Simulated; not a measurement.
Si₂H₂O₃ in space group R-3 (No. 148; Pearson symbol hR28) at seven volumes, plane-wave PAW LDA, shape and atoms relaxed at each. One row is withheld.

| V (Å³/atom) | P (GPa) | gap on the k-mesh (eV) |
|---|---|---|
| 10.409 | 2.32 | 5.88 |
| 10.752 | 1.30 | 5.92 |
| 11.096 | 0.54 | 5.96 |
| 11.439 | 0.00 | 6.00 |
| 11.782 | ? | ? |
| 12.125 | -0.66 | 6.08 |
| 12.468 | -0.83 | 6.12 |

Fit the shown pressures and predict the withheld one.

Third-order Birch–Murnaghan: P = (3/2)B₀(x^(7/2) − x^(5/2))[1 + (3/4)(B′ − 4)(x − 1)] with x = (V₀/V)^(2/3). Least squares on the six rows gives V₀ = 11.434 Å³/atom, B₀ = 15.58 GPa, B′ = 10.44. At V = 11.782, x = 0.9802 and P = -0.40 GPa. The run itself gave -0.39 GPa.

Do the same for the gap.

A parabola in y = ln(V/V₀) gives E_g = 6.00 + (1.3)y + (1)y² eV; at y = 0.0300 that is 6.04 eV. The run gave 6.04 eV.

The workflow started from a Materials Project entry (that database holds measured and hypothetical structures alike); the Crystallography Open Database files this formula in space group No. 148, but the cells were not matched. Whether it is the stable phase at ambient conditions was not checked. The LDA relaxation kept the symmetry of its start; whether a distortion lowers the energy is not shown. A crystal of weakly bound molecules computed without a dispersion correction: the cell and the soft elastic constants depend strongly on that.

Potentials: the later of the program's two PAW sets.
